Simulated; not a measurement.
## Mo₂ZrC₂O₂ as a free-standing sheet: computed properties

Mo₂ZrC₂O₂:
```xyz
7
Lattice="3.0079 0.0000 0.0000 -1.5039 2.6049 0.0000 0.0000 0.0000 42.0000" Properties=species:S:1:pos:R:3 pbc="T T F"
O      1.5039     0.8683    17.1219
Mo     0.0000     1.7366    18.2884
C      1.5039     0.8683    19.5470
Zr     0.0000     0.0000    21.0000
C      0.0000     1.7366    22.4530
Mo     1.5039     0.8683    23.7116
O      0.0000     1.7366    24.8781
```
Free-standing layer in the xy plane with vacuum along z and no interaction between images.

Method: the unnamed program at the r²SCAN+D4 level (PAW). Lattice and atoms are relaxed at this level; other levels are named.

Structure:

```json
{
 "In-plane lattice": "a = 3.008 Å",
 "distance_between_the_outermost_nuclei": "7.76 Å"
}
```

Electronic structure:

```json
{
  "electronic_character": "no gap, with almost no states at the Fermi level",
  "work_function": "6.76 eV",
  "Gap with spin–orbit coupling": "about 0.07 eV on the mesh and path"
}
```

Charges:

```json
{
 "bader_charges": "O -1.02, Mo +1.73, C -1.67, Zr +1.92 e"
}
```

Space group P-3m1 (ordered double-metal MXene-type). The layer was typed in or built on a layer type; whether it exists free-standing was not checked. The r²SCAN+D4 relaxation kept the symmetry of its start; its stability against distortions is not shown here. The run is not spin-polarised. No Hubbard U is applied. A small band overlap can be real or an error of a semilocal functional. Spin–orbit coupling is left out wherever it is not named.

Potentials: the later of the program's two PAW sets.
